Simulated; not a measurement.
Input:

Input:
```yaml
crystal:
  lattice:
    - [5.6608421881, 0.0, 0.0]
    - [-2.830421094, 4.9024331417, 0.0]
    - [0.0, 0.0, 4.3896434142]
  atoms:
    - { symbol: Ir, position: [0.0, 0.5, 0.0] }
    - { symbol: Ir, position: [0.5, 0.0, 0.0] }
    - { symbol: Ir, position: [0.5, 0.5, 0.0] }
    - { symbol: Sn, position: [0.6666666667, 0.3333333333, 0.5] }
    - { symbol: Sn, position: [0.3333333333, 0.6666666667, 0.5] }
    - { symbol: Sn, position: [0.0, 0.0, 0.0] }
kpoints:
  mp_grid: { grid: [9, 9, 9] }
basis: { xc_grid: 2 }
hamiltonian:
  xc: pbe
  pseudopotentials: { paw: { folder: ./paw }, kind: paw }
scf:
  occupations: { method: gaussian, width: 0.1 }
relax:
  f_tol: 0.01
  max_steps: 60
  cell: { stress_tol: 0.008 }
output: { eigenvalues: true }
```

Output (shortened):

```
Pseudopotential: Ir, paw, valence charge 17
Pseudopotential: Sn, paw, valence charge 14
Functional definition: PBE
Crystal: 6 atoms, lattice volume = 121.821 Å³
Basis set: ecut = 420 eV, 2355 PW (Γ), exchange–correlation on 80×80×60 points (8 copies of the dense FFT grid, shifted against one another)
Bands: 56, of which v1, the nominal top of the filled ones, is band 47 counted from 1 (46 counted from 0)
Symmetry: 24 space group operations
Space group: P6/mmm (ITA 191), of the structure as read, at distance tolerance 5.0e-5 Å
k-points: 60 of 729
SCF iter   1: F=—  HF=-53885.291137 eV  |F-HF|=—  |Δ(HF+E_count)|=         —  Δρ=3.85e-2  dr2=3.83e0  ethr=3.10e-3  ⟨swp⟩=6.2  Hψ=12447  notcnv=0  defer=6
preconditioner: auto → Kerker (q_TF=auto, 2.608 Å⁻¹)
SCF iter   2: F=—  HF=-53884.765609 eV  |F-HF|=—  |Δ(HF+E_count)|=   5.26e-1  Δρ=2.57e-2  dr2=2.07e0  ethr=3.10e-3  ⟨swp⟩=2.0  Hψ=4173  notcnv=0  defer=78
SCF iter   3: F=—  HF=-53884.217965 eV  |F-HF|=—  |Δ(HF+E_count)|=   5.48e-1  Δρ=5.84e-3  dr2=5.53e-2  ethr=2.23e-3  ⟨swp⟩=2.9  Hψ=4804  notcnv=0  defer=168
SCF iter   4: F=—  HF=-53884.211693 eV  |F-HF|=—  |Δ(HF+E_count)|=   6.27e-3  Δρ=2.03e-3  dr2=1.62e-2  ethr=5.95e-5  ⟨swp⟩=2.4  Hψ=5485  notcnv=0  defer=166
SCF iter   5: F=—  HF=-53884.210845 eV  |F-HF|=—  |Δ(HF+E_count)|=   8.48e-4  Δρ=8.73e-4  dr2=2.29e-3  ethr=1.74e-5  ⟨swp⟩=2.5  Hψ=4711  notcnv=0  defer=166
SCF iter   6: F=—  HF=-53884.211429 eV  |F-HF|=—  |Δ(HF+E_count)|=   5.84e-4  Δρ=3.10e-4  dr2=2.27e-4  ethr=2.46e-6  ⟨swp⟩=2.0  Hψ=4518  notcnv=0  defer=166
SCF iter   7: F=—  HF=-53884.211426 eV  |F-HF|=—  |Δ(HF+E_count)|=   2.84e-6  Δρ=7.58e-5  dr2=1.64e-5  ethr=2.44e-7  ⟨swp⟩=2.0  Hψ=5207  notcnv=0  defer=166
SCF iter   8: F=—  HF=-53884.211399 eV  |F-HF|=—  |Δ(HF+E_count)|=   2.72e-5  Δρ=2.87e-5  dr2=2.98e-6  ethr=1.77e-8  ⟨swp⟩=2.0  Hψ=4313  notcnv=0  defer=166
SCF iter  10: F=-53884.211399 eV  HF=-53884.211399 eV  |F-HF|=1.63e-8  |Δ(HF+E_count)|=   1.91e-8  Δρ=3.01e-6  dr2=1.97e-8  ethr=1.08e-10  ⟨swp⟩=11.1  Hψ=13935  notcnv=0
SCF 1 converged in 10 iterations: F = -53884.211399 eV  dr2 = 1.97e-8
relax step   1: F+E_penalty+E_count = -53884.21139890 eV  Δ(F+E_penalty+E_count) = +0.000e0 eV  max|allowed force component| = 3.084e-17 eV/Å  Δτ_max = 0.0000 Å  P = +0.037 GPa  Ω = 121.821 Å³  (10 SCF iters, dr2 threshold 1.00e-7 eV, accepted)
Crystal: 6 atoms, lattice volume = 121.889 Å³
iter 1 solved again at ethr=2.55e-9 eV; its pass at ethr=3.10e-3 eV (dr2=2.37e-6 eV) is discarded
SCF iter   1: F=—  HF=-53884.211408 eV  |F-HF|=—  |Δ(HF+E_count)|=         —  Δρ=1.21e-4  dr2=1.34e-5  ethr=2.55e-9  ⟨swp⟩=3.1  Hψ=16454  notcnv=0
preconditioner: auto → LDOS
SCF iter   2: F=—  HF=-53884.211372 eV  |F-HF|=—  |Δ(HF+E_count)|=   3.52e-5  Δρ=5.68e-5  dr2=6.17e-6  ethr=2.55e-9  ⟨swp⟩=2.9  Hψ=6589  notcnv=0
SCF iter   3: F=—  HF=-53884.211371 eV  |F-HF|=—  |Δ(HF+E_count)|=   1.78e-6  Δρ=1.45e-5  dr2=4.23e-7  ethr=2.55e-9  ⟨swp⟩=2.0  Hψ=5993  notcnv=0
SCF iter   4: F=-53884.211370 eV  HF=-53884.211370 eV  |F-HF|=1.54e-9  |Δ(HF+E_count)|=   8.42e-8  Δρ=2.18e-6  dr2=3.91e-9  ethr=2.53e-11  ⟨swp⟩=3.5  Hψ=13724  notcnv=0
SCF 2 converged in 4 iterations: F = -53884.211370 eV  dr2 = 3.91e-9
relax step   2: F+E_penalty+E_count = -53884.21137042 eV  Δ(F+E_penalty+E_count) = +2.848e-5 eV  max|allowed force component| = 6.245e-17 eV/Å  Δτ_max = 0.0000 Å  P = -0.044 GPa  Ω = 121.889 Å³  energy of the carried Pulay correction = -1.400e-5 eV  (4 SCF …
Crystal: 6 atoms, lattice volume = 121.852 Å³
iter 1 solved again at ethr=7.25e-10 eV; its pass at ethr=3.10e-3 eV (dr2=6.74e-7 eV) is discarded
SCF iter   1: F=—  HF=-53884.211452 eV  |F-HF|=—  |Δ(HF+E_count)|=         —  Δρ=6.55e-5  dr2=3.96e-6  ethr=7.25e-10  ⟨swp⟩=3.2  Hψ=16443  notcnv=0
preconditioner: auto → LDOS
SCF iter   2: F=—  HF=-53884.211420 eV  |F-HF|=—  |Δ(HF+E_count)|=   3.22e-5  Δρ=3.18e-5  dr2=1.99e-6  ethr=7.25e-10  ⟨swp⟩=3.0  Hψ=6644  notcnv=0
SCF iter   3: F=—  HF=-53884.211419 eV  |F-HF|=—  |Δ(HF+E_count)|=   5.57e-7  Δρ=7.96e-6  dr2=1.24e-7  ethr=7.25e-10  ⟨swp⟩=2.0  Hψ=6054  notcnv=0
SCF iter   4: F=—  HF=-53884.211419 eV  |F-HF|=—  |Δ(HF+E_count)|=   2.49e-8  Δρ=1.13e-6  dr2=1.07e-9  ethr=8.52e-11  ⟨swp⟩=2.0  Hψ=4355  notcnv=0
SCF iter   5: F=—  HF=-53884.211419 eV  |F-HF|=—  |Δ(HF+E_count)|=  7.28e-11  Δρ=2.32e-7  dr2=3.29e-11  ethr=1.00e-12  ⟨swp⟩=2.0  Hψ=5917  notcnv=0
SCF iter   6: F=—  HF=-53884.211419 eV  |F-HF|=—  |Δ(HF+E_count)|=  2.91e-11  Δρ=5.24e-8  dr2=3.00e-12  ethr=1.00e-12  ⟨swp⟩=1.0  Hψ=3360  notcnv=0
SCF iter   7: F=-53884.211419 eV  HF=-53884.211419 eV  |F-HF|=1.46e-11  |Δ(HF+E_count)|=  2.91e-11  Δρ=1.33e-8  dr2=2.60e-13  ethr=1.00e-12  ⟨swp⟩=5.3  Hψ=13072  notcnv=0
SCF 3 converged in 7 iterations: F = -53884.211419 eV  dr2 = 2.60e-13
relax step   3: F+E_penalty+E_count = -53884.21141905 eV  Δ(F+E_penalty+E_count) = -2.015e-5 eV  max|allowed force component| = 1.696e-17 eV/Å  Δτ_max = 0.0000 Å  P =  0.000 GPa  Ω = 121.852 Å³  energy of the carried Pulay correction = -6.416e-6 eV  (7 SCF iters, accepted)
Crystal: 6 atoms, lattice volume = 121.852 Å³
iter 1 solved again at ethr=3.88e-8 eV; its pass at ethr=3.10e-3 eV (dr2=3.61e-5 eV) is discarded
SCF iter   1: F=—  HF=-53884.211454 eV  |F-HF|=—  |Δ(HF+E_count)|=         —  Δρ=9.15e-7  dr2=2.43e-10  ethr=3.88e-8  ⟨swp⟩=4.0  Hψ=22929  notcnv=0
preconditioner: auto → LDOS
SCF iter   2: F=—  HF=-53884.211424 eV  |F-HF|=—  |Δ(HF+E_count)|=   3.02e-5  Δρ=4.77e-7  dr2=2.26e-10  ethr=1.00e-12  ⟨swp⟩=3.9  Hψ=9245  notcnv=0
SCF iter   3: F=—  HF=-53884.211424 eV  |F-HF|=—  |Δ(HF+E_count)|=  1.46e-11  Δρ=2.04e-7  dr2=1.93e-11  ethr=1.00e-12  ⟨swp⟩=1.0  Hψ=3360  notcnv=0
SCF iter   4: F=—  HF=-53884.211424 eV  |F-HF|=—  |Δ(HF+E_count)|=  7.28e-12  Δρ=6.67e-8  dr2=9.19e-12  ethr=1.00e-12  ⟨swp⟩=1.0  Hψ=3360  notcnv=0
SCF iter   5: F=-53884.211424 eV  HF=-53884.211424 eV  |F-HF|=7.28e-12  |Δ(HF+E_count)|=  7.28e-12  Δρ=1.53e-8  dr2=3.04e-13  ethr=1.00e-12  ⟨swp⟩=5.5  Hψ=14655  notcnv=0
SCF 4 converged in 5 iterations: F = -53884.211424 eV  dr2 = 3.04e-13
relax step   4: F+E_penalty+E_count = -53884.21142412 eV  Δ(F+E_penalty+E_count) = -5.070e-6 eV  max|allowed force component| = 2.776e-17 eV/Å  Δτ_max = 0.0000 Å  P = -0.001 GPa  Ω = 121.852 Å³  stress off target by 6.14e-4 GPa  SCF on the basis re-selected …
basis re-selected at this cell: Δ(F+E_penalty+E_count) = -5.070e-6 eV, ΔP =  0.000 GPa vs the last step
the relaxation is at rest under the 24 symmetry operations that the run kept from its start: a minimum is not shown …
SCF converged after 5 iterations
Stability not checked: this state was not tested for a lower state beside it, because too few of the mixer's solves of this state at the end of the SCF gave a …
Free energy (F): -53884.211424 eV
Harris-Foulkes:  -53884.211424 eV  (|F-HF|=7.28e-12)
Internal energy: -53884.202723 eV  (E = F + TS)
E sigma→0 (E₀):  -53884.207073 eV
Entropy (-TS):   -0.008701 eV (-1.450 meV/atom)
Fermi energy:    16.058750 eV
--- Per-component energies (eV) ---
  E_band       = -729.622920
  E_kinetic    = 2136.816701
  E_local      = -8294.993790  (includes V_loc(G=0)·N_el)
  E_nonlocal   = 1005.765368
  E_hartree    = 3628.411491
  E_xc         = -1068.843204
  E_vxc        = -1011.845090  (∫ρ·V_xc dr)
  E_paw        = -40910.510666  (= ΣΔE_a)
  E_vpaw       = -1822.191089  (= ΣTr[D̂ρ^β])
  E_aug_tail   = 0.001961  (compensation charges beyond the density's cutoff)
  E_ewald      = -10380.850583
  E_smearing   = -0.008701  (= −TS)
  E_closure    = 0.000000  (closes the sum)
  Σ components = -53884.211424   (vs F -53884.211424, Δ=0.00e0)
  [band-id]    e_kinetic+e_local+e_nonlocal+2·e_hartree+e_vxc+e_vpaw+e_augmentation_tail = -729.622957   (vs E_band -729.622920, Δ=-3.73e-5)
--- Forces (eV/Å), atoms counted from 1 ---
  atom   1  Ir     0.00000000     0.00000000     0.00000000
  atom   2  Ir     0.00000000     0.00000000     0.00000000
  atom   3  Ir     0.00000000     0.00000000     0.00000000
  atom   4  Sn     0.00000000     0.00000000     0.00000000
  atom   5  Sn     0.00000000     0.00000000     0.00000000
  atom   6  Sn     0.00000000     0.00000000     0.00000000
  max |Σ_I F_I| component: 9.25e-18 eV/Å
--- Stress (GPa, compression-positive) ---
       -0.000444       0.000000       0.000000
        0.000000      -0.000444       0.000000
        0.000000       0.000000      -0.000614
  P = ⅓ Tr σ = -0.0005 GPa (-0.005 kbar)
--- Band table (eV; the first three rows and the last of 60) ---
  k-point 0: bands = ["-75.6858", "-75.6670", "-75.6670", "-32.8363", "-32.6138", "-32.6138", "-32.5892", "-32.5488", "-32.5488", "-32.4256", "-32.4256", "-32.3935", "-5.8213", "-5.7171", "-5.7171", "-5.5884", "-5.5884", "-5.5585", "-5.5585", "-5.5340", …
  k-point 1: bands = ["-75.6858", "-75.6670", "-75.6670", "-32.8361", "-32.6138", "-32.6138", "-32.5896", "-32.5488", "-32.5488", "-32.4256", "-32.4256", "-32.3935", "-5.8203", "-5.7175", "-5.7175", "-5.5873", "-5.5873", "-5.5608", "-5.5608", "-5.5302", …
  k-point 2: bands = ["-75.6858", "-75.6670", "-75.6670", "-32.8357", "-32.6139", "-32.6139", "-32.5904", "-32.5488", "-32.5488", "-32.4257", "-32.4257", "-32.3935", "-5.8176", "-5.7184", "-5.7184", "-5.5847", "-5.5847", "-5.5669", "-5.5669", "-5.5206", …
  k-point 59: bands = ["-75.6764", "-75.6764", "-75.6670", "-32.6852", "-32.6852", "-32.5705", "-32.5705", "-32.5489", "-32.5284", "-32.5132", "-32.4512", "-32.4512", "-5.8038", "-5.7166", "-5.7166", "-5.6284", "-5.5700", "-5.5700", "-5.5507", "-5.5472", …
--- Relaxed structure (3 steps of the walk, 2 accepted, 1 SCFs on fresh bases) ---
  F+E_penalty+E_count = -53884.21142412 eV   max|allowed force component| = 2.776e-17 eV/Å   (the final SCF, on the basis selected at the relaxed cell)
  cell:  # Å, volume = 121.8522 Å³
    - [5.660112738345235, -2.886369538681232e-11, 0.0]
    - [-2.830056369147621, 4.901801419705309, 0.0]
    - [0.0, 0.0, 4.391900956686133]
  atoms:
    - { symbol: Ir, position: [0.0, 0.49999999999999994, 0.0] }
    - { symbol: Ir, position: [0.49999999999999994, 0.0, 0.0] }
    - { symbol: Ir, position: [0.5, 0.5, 0.0] }
    - { symbol: Sn, position: [0.6666666666666667, 0.3333333333333333, 0.49999999999999994] }
    - { symbol: Sn, position: [0.33333333333333326, 0.6666666666666667, 0.49999999999999994] }
    - { symbol: Sn, position: [0.0, 0.0, 0.0] }
```

Cost: roughly 60 core-seconds on shared cores.

The start of the workflow was typed in or built on a structure type; neither database checked (COD, Materials Project) lists it. COD files the formula under space group No. 194. Whether it is the stable phase at ambient conditions was not checked. Symmetry was held in the PBE relaxation; whether a distortion lowers the energy is not shown. No spin polarisation was allowed. Spin–orbit coupling is left out wherever it is not named.

Potentials: the earlier of the program's two PAW sets.

The program is a plane-wave DFT code.
